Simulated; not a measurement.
A: PdF$_{4}$ (space group Fdd2), a = 9.2166 Å, b = 9.3102 Å, c = 5.9466 Å, α = β = γ = 90.00°
B: LiTaO3 (LiNbO3 type, space group R3c), a = 5.140 Å, b = 5.140 Å, c = 13.771 Å, α = 90.00°, β = 90.00°, γ = 120.00°
C: ZnSnO₃ (LiNbO3 type, space group R3c), a = b = 5.278 Å, c = 14.010 Å, α = β = 90.00°, γ = 120.00°

Scan: energy against volume (even scaling of the relaxed cell, atoms relaxed at each volume, symmetry kept). All come from one method, each on an 8×8×8 k mesh. All were relaxed with their symmetry unable to fall. LiTaO3 and ZnSnO3 are run without spin polarisation. PdF4 is run without spin polarisation and with no Hubbard U. Spin-orbit coupling is left out. ZnSnO3 was placed on the LiNbO3 prototype, a phase known from high-pressure synthesis.

Question: Put the candidates in order of bulk modulus at fixed cell shape (fitted), lowest first, for PBEsol (plane waves to 420 eV, PAW, scalar-relativistic).

Answer: A (44.6 GPa), B (125 GPa), C (185 GPa)

(A scan under strain: stresses follow from slopes of the energy per volume, elastic moduli from its curvatures.)
